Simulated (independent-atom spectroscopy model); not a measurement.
Simulated for a thin foil from relativistic binary-encounter-Bethe cross sections with tabulated yields, Coster-Kronig feeding and branching; no absorption or detector response. Only a fixed set of main lines is modelled (Kα, Kβ; from Sc Lℓ, Lη, Lα, Lβ1-4,6,15, Lγ1-3; from Gd Mα and Mβ, which are rough), and Siegbahn partners within 80 eV are merged at their weighted mean. Lines under 0.5 % are left out. Conditions: 120 keV beam, spectrum up to 10 keV.

Task: Every element of the compound shows at least one peak. Which elements are present, and in what ratio?

| energy (keV) | relative intensity |
| --- | --- |
| 0.183 | 100.0 |
| 0.277 | 21.6 |
| 1.254 | 20.8 |

In this model the signal per atom, relative to the largest, is 0.402 for the peak at 0.183, 0.519 for the peak at 0.277, 1.00 for the peak at 1.254.

Result: MgB₁₂C₂. Assignments: 0.183 B Kα1,2, 0.277 C Kα1,2, 1.254 Mg Kα1,2. Intensity over signal per atom gives B 100.0/0.402 ≈ 250, C 21.6/0.519 ≈ 42, Mg 20.8/1.00 ≈ 21, in the ratio 12 : 2 : 1.
